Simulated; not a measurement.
Input file for the program:

Input:
```yaml
crystal:
  lattice:
    - [2.0690014894, 1.1945385668, 9.847]
    - [-2.0690014894, 1.1945385668, 9.847]
    - [0.0, -2.3890771337, 9.847]
  atoms:
    - { symbol: Se, position: [0.0, 0.0, 0.0] }
    - { symbol: Bi, position: [0.601435, 0.601435, 0.601435] }
    - { symbol: Bi, position: [0.398565, 0.398565, 0.398565] }
    - { symbol: Se, position: [0.215429, 0.215429, 0.215429] }
    - { symbol: Se, position: [0.784571, 0.784571, 0.784571] }
    - { symbol: H, position: [0.165668, 0.165668, 0.165668] }
kpoints:
  mp_grid: { grid: [7, 7, 7] }
basis: { xc_grid: 2 }
hamiltonian:
  xc: lda
  pseudopotentials: { paw: { folder: ./paw }, kind: paw }
scf:
  occupations: { method: gaussian, width: 0.05 }
relax:
  f_tol: 0.02
  max_steps: 150
  cell: {}
output: { eigenvalues: true }
```

Output (shortened):

```
basis.fft_grid_basis auto: the FFT boxes are laid along the combinations [[1, 0, -1], [0, 1, -1], [0, 0, 1]] of the cell's own vectors, 4.138, 4.138 and 10.133 …
Pseudopotential: Se, paw, valence charge 16
Pseudopotential: Bi, paw, valence charge 15
Pseudopotential: H, paw, valence charge 1
Functional definition: SPW92
Crystal: 6 atoms, lattice volume = 146.021 Å³
Basis set: ecut = 420 eV, 2811 PW (Γ), FFT grids on a1−a3, a2−a3, a3, exchange–correlation on 60×60×144 points (8 copies of the dense FFT grid, shifted against one another)
Bands: 48, of which v1, the nominal top of the filled ones, is band 40 counted from 1 (39 counted from 0)
Symmetry: 6 space group operations
Space group: R3m (ITA 160), of the structure as read, at distance tolerance 5.3e-5 Å
k-points: 44 of 343 (time reversal used)
SCF 1 converged in 10 iterations: F = -40341.647464 eV  dr2 = 3.73e-8
relax step   1: F+E_penalty+E_count = -40341.64746445 eV  Δ(F+E_penalty+E_count) = +0.000e0 eV  max|allowed force component| = 1.286e0 eV/Å  Δτ_max = 0.0000 Å  P = +1.348 GPa  Ω = 146.021 Å³  (10 SCF iters, dr2 threshold 1.00e-7 eV, accepted)
Crystal: 6 atoms, lattice volume = 148.068 Å³
Basis set: ecut = 420 eV, 2847 PW (Γ), FFT grids on a1−a3, a2−a3, a3, exchange–correlation on 60×60×144 points (8 copies of the dense FFT grid, shifted against one another)
SCF 2 converged in 9 iterations: F = -40341.734331 eV  dr2 = 2.47e-7
relax step   2: F+E_penalty+E_count = -40341.73433108 eV  Δ(F+E_penalty+E_count) = -8.687e-2 eV  max|allowed force component| = 8.672e-1 eV/Å  Δτ_max = 0.1964 Å  P = -0.483 GPa  Ω = 148.068 Å³  energy of the carried Pulay correction = -3.395e-4 eV  (9 SCF …
Crystal: 6 atoms, lattice volume = 147.056 Å³
Basis set: ecut = 420 eV, 2829 PW (Γ), FFT grids on a1−a3, a2−a3, a3, exchange–correlation on 60×60×144 points (8 copies of the dense FFT grid, shifted against one another)
SCF 3 converged in 7 iterations: F = -40341.775986 eV  dr2 = 2.30e-7
relax step   3: F+E_penalty+E_count = -40341.77598557 eV  Δ(F+E_penalty+E_count) = -4.165e-2 eV  max|allowed force component| = 3.168e-1 eV/Å  Δτ_max = 0.0646 Å  P = -0.026 GPa  Ω = 147.056 Å³  energy of the carried Pulay correction = -1.722e-4 eV  (7 SCF …
Crystal: 6 atoms, lattice volume = 146.819 Å³
SCF 4 converged in 6 iterations: F = -40341.779241 eV  dr2 = 1.65e-7
relax step   4: F+E_penalty+E_count = -40341.77924079 eV  Δ(F+E_penalty+E_count) = -3.255e-3 eV  max|allowed force component| = 6.553e-2 eV/Å  Δτ_max = 0.0135 Å  P = +0.028 GPa  Ω = 146.819 Å³  energy of the carried Pulay correction = -1.328e-4 eV  (6 SCF …
Crystal: 6 atoms, lattice volume = 146.753 Å³
SCF 5 converged in 5 iterations: F = -40341.779439 eV  dr2 = 9.69e-8
relax step   5: F+E_penalty+E_count = -40341.77943912 eV  Δ(F+E_penalty+E_count) = -1.983e-4 eV  max|allowed force component| = 3.386e-2 eV/Å  Δτ_max = 0.0048 Å  P = +0.001 GPa  Ω = 146.753 Å³  energy of the carried Pulay correction = -1.219e-4 eV  (5 SCF …
Crystal: 6 atoms, lattice volume = 146.447 Å³
Basis set: ecut = 420 eV, 2817 PW (Γ), FFT grids on a1−a3, a2−a3, a3, exchange–correlation on 60×60×144 points (8 copies of the dense FFT grid, shifted against one another)
SCF 6 converged in 6 iterations: F = -40341.779700 eV  dr2 = 5.43e-8
relax step   6: F+E_penalty+E_count = -40341.77970022 eV  Δ(F+E_penalty+E_count) = -2.611e-4 eV  max|allowed force component| = 1.345e-2 eV/Å  Δτ_max = 0.0088 Å  P = -0.009 GPa  Ω = 146.447 Å³  energy of the carried Pulay correction = -7.100e-5 eV  (6 SCF …
Crystal: 6 atoms, lattice volume = 145.636 Å³
SCF 7 converged in 9 iterations: F = -40341.780421 eV  dr2 = 1.70e-9
relax step   7: F+E_penalty+E_count = -40341.78042109 eV  Δ(F+E_penalty+E_count) = -7.209e-4 eV  max|allowed force component| = 6.266e-2 eV/Å  Δτ_max = 0.0218 Å  P = -0.033 GPa  Ω = 145.636 Å³  energy of the carried Pulay correction = +6.453e-5 eV  (9 SCF …
Crystal: 6 atoms, lattice volume = 142.496 Å³
Basis set: ecut = 420 eV, 2775 PW (Γ), FFT grids on a1−a3, a2−a3, a3, exchange–correlation on 60×60×144 points (8 copies of the dense FFT grid, shifted against one another)
SCF 8 converged in 8 iterations: F = -40341.773176 eV  dr2 = 1.35e-7
relax step   8: F+E_penalty+E_count = -40341.77317581 eV  Δ(F+E_penalty+E_count) = +7.245e-3 eV  max|allowed force component| = 3.107e-1 eV/Å  Δτ_max = 0.0796 Å  P = -0.144 GPa  Ω = 142.496 Å³  energy of the carried Pulay correction = +5.962e-4 eV  (8 SCF …
Crystal: 6 atoms, lattice volume = 144.330 Å³
Basis set: ecut = 420 eV, 2793 PW (Γ), FFT grids on a1−a3, a2−a3, a3, exchange–correlation on 60×60×144 points (8 copies of the dense FFT grid, shifted against one another)
SCF 9 converged in 12 iterations: F = -40341.781079 eV  dr2 = 9.47e-12
relax step   9: F+E_penalty+E_count = -40341.78107904 eV  Δ(F+E_penalty+E_count) = -6.579e-4 eV  max|allowed force component| = 1.255e-1 eV/Å  Δτ_max = 0.0273 Å  P = -0.028 GPa  Ω = 144.330 Å³  energy of the carried Pulay correction = +2.843e-4 eV  (12 SCF iters, accepted)
Crystal: 6 atoms, lattice volume = 144.646 Å³
Basis set: ecut = 420 eV, 2805 PW (Γ), FFT grids on a1−a3, a2−a3, a3, exchange–correlation on 60×60×144 points (8 copies of the dense FFT grid, shifted against one another)
SCF 10 converged in 5 iterations: F = -40341.781880 eV  dr2 = 3.52e-7
relax step  10: F+E_penalty+E_count = -40341.78187998 eV  Δ(F+E_penalty+E_count) = -8.009e-4 eV  max|allowed force component| = 8.452e-2 eV/Å  Δτ_max = 0.0100 Å  P = -0.051 GPa  Ω = 144.646 Å³  energy of the carried Pulay correction = +2.308e-4 eV  (5 SCF …
Crystal: 6 atoms, lattice volume = 144.809 Å³
SCF 11 converged in 6 iterations: F = -40341.782679 eV  dr2 = 1.89e-7
relax step  11: F+E_penalty+E_count = -40341.78267921 eV  Δ(F+E_penalty+E_count) = -7.992e-4 eV  max|allowed force component| = 1.385e-2 eV/Å  Δτ_max = 0.0127 Å  P = -0.008 GPa  Ω = 144.809 Å³  energy of the carried Pulay correction = +2.033e-4 eV  (6 SCF …
Crystal: 6 atoms, lattice volume = 144.467 Å³
Basis set: ecut = 420 eV, 2799 PW (Γ), FFT grids on a1−a3, a2−a3, a3, exchange–correlation on 60×60×144 points (8 copies of the dense FFT grid, shifted against one another)
SCF 12 converged in 9 iterations: F = -40341.783756 eV  dr2 = 3.31e-9
relax step  12: F+E_penalty+E_count = -40341.78375600 eV  Δ(F+E_penalty+E_count) = -1.077e-3 eV  max|allowed force component| = 1.741e-2 eV/Å  Δτ_max = 0.0077 Å  P = +0.004 GPa  Ω = 144.467 Å³  energy of the carried Pulay correction = +2.612e-4 eV  (9 SCF …
Crystal: 6 atoms, lattice volume = 143.466 Å³
SCF 13 converged in 8 iterations: F = -40341.787565 eV  dr2 = 1.70e-8
relax step  13: F+E_penalty+E_count = -40341.78756532 eV  Δ(F+E_penalty+E_count) = -3.809e-3 eV  max|allowed force component| = 3.663e-2 eV/Å  Δτ_max = 0.0164 Å  P = -0.006 GPa  Ω = 143.466 Å³  energy of the carried Pulay correction = +4.307e-4 eV  (8 SCF …
Crystal: 6 atoms, lattice volume = 142.543 Å³
Basis set: ecut = 420 eV, 2801 PW (Γ), FFT grids on a1−a3, a2−a3, a3, exchange–correlation on 60×60×144 points (8 copies of the dense FFT grid, shifted against one another)
SCF 14 converged in 7 iterations: F = -40341.786655 eV  dr2 = 1.07e-8
relax step  14: F+E_penalty+E_count = -40341.78665522 eV  Δ(F+E_penalty+E_count) = +9.101e-4 eV  max|allowed force component| = 4.332e-2 eV/Å  Δτ_max = 0.0162 Å  P = +0.008 GPa  Ω = 142.543 Å³  energy of the carried Pulay correction = +5.882e-4 eV  (7 SCF …
Crystal: 6 atoms, lattice volume = 143.464 Å³
SCF 15 converged in 10 iterations: F = -40341.787458 eV  dr2 = 3.47e-11
relax step  15: F+E_penalty+E_count = -40341.78745779 eV  Δ(F+E_penalty+E_count) = +1.075e-4 eV  max|allowed force component| = 5.058e-2 eV/Å  Δτ_max = 0.0164 Å  P = -0.042 GPa  Ω = 143.464 Å³  energy of the carried Pulay correction = +4.311e-4 eV  (10 SCF …
Crystal: 6 atoms, lattice volume = 143.209 Å³
SCF 16 converged in 10 iterations: F = -40341.787985 eV  dr2 = 1.51e-11
relax step  16: F+E_penalty+E_count = -40341.78798532 eV  Δ(F+E_penalty+E_count) = -4.200e-4 eV  max|allowed force component| = 8.524e-3 eV/Å  Δτ_max = 0.0072 Å  P = +0.001 GPa  Ω = 143.209 Å³  energy of the carried Pulay correction = +4.745e-4 eV  (10 SCF iters, accepted)
Crystal: 6 atoms, lattice volume = 143.209 Å³
Basis set: ecut = 420 eV, 2801 PW (Γ), FFT grids on a1−a3, a2−a3, a3, exchange–correlation on 54×54×144 points (8 copies of the dense FFT grid, shifted against one another)
SCF 17 converged in 6 iterations: F = -40341.787580 eV  dr2 = 4.50e-11
relax step  17: F+E_penalty+E_count = -40341.78757987 eV  Δ(F+E_penalty+E_count) = +4.054e-4 eV  max|allowed force component| = 8.846e-3 eV/Å  Δτ_max = 0.0000 Å  P = -0.003 GPa  Ω = 143.209 Å³  stress off target by 1.21e-2 GPa  SCF on the basis re-selected at …
SCF converged after 6 iterations
Free energy (F): -40341.787580 eV
Harris-Foulkes:  -40341.787580 eV  (|F-HF|=2.91e-11)
Internal energy: -40341.784174 eV  (E = F + TS)
E sigma→0 (E₀):  -40341.785877 eV
Entropy (-TS):   -0.003406 eV (-0.568 meV/atom)
Fermi energy:    9.278763 eV
--- Per-component energies (eV) ---
  E_band       = -1381.024142
  E_kinetic    = 852.665270
  E_local      = -10753.086195  (includes V_loc(G=0)·N_el)
  E_nonlocal   = -223.228896
  E_hartree    = 5232.781112
  E_xc         = -566.203898
  E_vxc        = -547.995572  (∫ρ·V_xc dr)
  E_paw        = -26839.583961  (= ΣΔE_a)
  E_vpaw       = -1174.939217  (= ΣTr[D̂ρ^β])
  E_aug_tail   = -0.001562  (compensation charges beyond the density's cutoff)
  E_ewald      = -8051.768481
  E_core_change = 6.642438  (= ΣΔE_core)
  E_smearing   = -0.003406  (= −TS)
  E_closure    =  0.000000  (closes the sum)
  Σ components = -40341.787580   (vs F -40341.787580, Δ=0.00e0)
--- Forces (eV/Å), atoms counted from 1 ---
  atom   1  Se     0.00000000     0.00000000     0.00450226
  atom   2  Bi     0.00000000     0.00000000     0.00609621
  atom   3  Bi     0.00000000     0.00000000    -0.00232354
  atom   4  Se     0.00000000     0.00000000    -0.00884579
  atom   5  Se     0.00000000     0.00000000     0.00003422
  atom   6  H      0.00000000     0.00000000     0.00053873
  max |Σ_I F_I| component: 2.08e-6 eV/Å
--- Stress (GPa, compression-positive) ---
       -0.010757       0.000000       0.000000
        0.000000      -0.010757       0.000000
        0.000000       0.000000       0.012066
  P = ⅓ Tr σ = -0.0031 GPa (-0.031 kbar)
--- Band table (eV; the first three rows and the last of 44) ---
  k-point 0: bands = ["-39.2544", "-39.2089", "-39.2089", "-39.1029", "-39.1029", "-39.0044", "-38.9943", "-38.9943", "-38.9604", "-38.9604", "-38.9575", "-38.9575", "-38.9536", "-38.9536", "-38.9500", "-14.3202", "-14.3051", "-14.3051", "-14.2845", …
  k-point 1: bands = ["-39.2544", "-39.2089", "-39.2089", "-39.1029", "-39.1029", "-39.0044", "-38.9943", "-38.9943", "-38.9604", "-38.9603", "-38.9575", "-38.9574", "-38.9536", "-38.9536", "-38.9500", "-14.3171", "-14.3099", "-14.3041", "-14.2853", …
  k-point 2: bands = ["-39.2544", "-39.2089", "-39.2089", "-39.1029", "-39.1028", "-39.0043", "-38.9944", "-38.9943", "-38.9604", "-38.9602", "-38.9575", "-38.9573", "-38.9536", "-38.9536", "-38.9499", "-14.3234", "-14.3099", "-14.3042", "-14.2857", …
  k-point 43: bands = ["-39.2544", "-39.2089", "-39.2089", "-39.1029", "-39.1029", "-39.0044", "-38.9943", "-38.9943", "-38.9604", "-38.9603", "-38.9575", "-38.9574", "-38.9536", "-38.9536", "-38.9500", "-14.3171", "-14.3099", "-14.3041", "-14.2853", …
--- Relaxed structure (16 steps of the walk, 13 accepted, 1 SCFs on fresh bases) ---
  F+E_penalty+E_count = -40341.78757987 eV   max|allowed force component| = 8.846e-3 eV/Å   (the final SCF, on the basis selected at the relaxed cell)
  cell:  # Å, volume = 143.2091 Å³
    - [2.014508107473812, 1.1630767981174484, 10.186894945082962]
    - [-2.014508107473812, 1.1630767981174484, 10.186894945082962]
    - [0.0, -2.326153596286621, 10.186894945077057]
  atoms:
    - { symbol: Se, position: [0.0010651573356648002, 0.0010651573356648002, 0.0010651573356647986] }
    - { symbol: Bi, position: [0.6048291081272306, 0.6048291081272306, 0.6048291081272305] }
    - { symbol: Bi, position: [0.3990140957086962, 0.3990140957086962, 0.39901409570869606] }
    - { symbol: Se, position: [0.21284450651948714, 0.21284450651948714, 0.2128445065194871] }
    - { symbol: Se, position: [0.7861372063948598, 0.7861372063948598, 0.7861372063948597] }
    - { symbol: H, position: [0.16177792591406176, 0.16177792591406176, 0.16177792591406176] }
```

Cost: about 6 core-minutes (a rough figure) on shared cores.

The start of the workflow was typed in or built on a structure type; neither database checked (COD, Materials Project) lists it. Its standing as an ambient phase is unchecked. The LDA relaxation kept the symmetry of its start; whether a distortion lowers the energy is not shown. A crystal of weakly bound layers computed without a dispersion correction: the cell and the soft elastic constants depend strongly on that. Scalar-relativistic: spin–orbit coupling is off unless named, which matters more the heavier the elements.

Potentials: the earlier of the program's two PAW sets. The files were generated under PBE; for other functionals the program regenerates the frozen cores, and for LDA and PBEsol the local potential too.

The program is a plane-wave DFT code.
